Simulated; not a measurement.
Zr₂C:
```xyz
6
Lattice="3.6019 0.0000 0.0000 0.0000 3.6019 0.0000 0.0000 0.0000 6.9041" Properties=species:S:1:pos:R:3 pbc="T T T"
Zr     0.0000     0.0000     0.0000
Zr     1.8010     1.8010     0.0000
Zr     1.8010     0.0000     2.5533
Zr     0.0000     1.8010     4.3508
C      1.8010     0.0000     5.0347
C      0.0000     1.8010     1.8694
```

Relaxed with PBEsol. Special points in fractions of this cell's reciprocal vectors: Γ (0.000, 0.000, 0.000); X (0.000, 0.500, 0.000); M (0.500, 0.500, 0.000); Z (0.000, 0.000, 0.500); R (0.000, 0.500, 0.500); A (0.500, 0.500, 0.500).

Problem. List the band energies nearest the Fermi level at these points for plane-wave PAW PBEsol.

Solution. In eV from the Fermi level; about four levels below and three above (degenerate sets whole), none deeper than 8.9 eV; points with the same levels are listed once.

| k | below | above |
|---|---|---|
| Γ | -2.06 -1.21 -0.63 -0.63 | 0.96 0.98 0.98 |
| X | -1.08 -1.08 -0.13 -0.13 | 1.39 1.39 2.46 2.46 |
| M | -0.94 -0.94 -0.54 -0.54 | 0.39 0.39 3.32 3.32 |
| Z | -1.25 -1.21 -1.21 -1.12 | 0.08 0.89 0.89 |
| R | -2.58 -2.58 -0.95 -0.95 | 0.49 0.49 1.08 1.08 |
| A | -0.71 -0.71 -0.70 -0.70 | 3.57 3.57 3.61 3.61 |

Space group P4/nmm. The cell is a constructed one: a structure type filled with these elements; neither database checked (COD, Materials Project) lists it. Whether it is the stable phase at ambient conditions was not checked. Symmetry was held in the PBEsol relaxation; of distortions, only those at the zone centre were tested. No spin polarisation was allowed. Scalar-relativistic: spin–orbit coupling is off unless named, which matters more the heavier the elements.

Potentials: the earlier of the program's two PAW sets. The files were generated under PBE; for other functionals the program regenerates the frozen cores, and for LDA and PBEsol the local potential too.
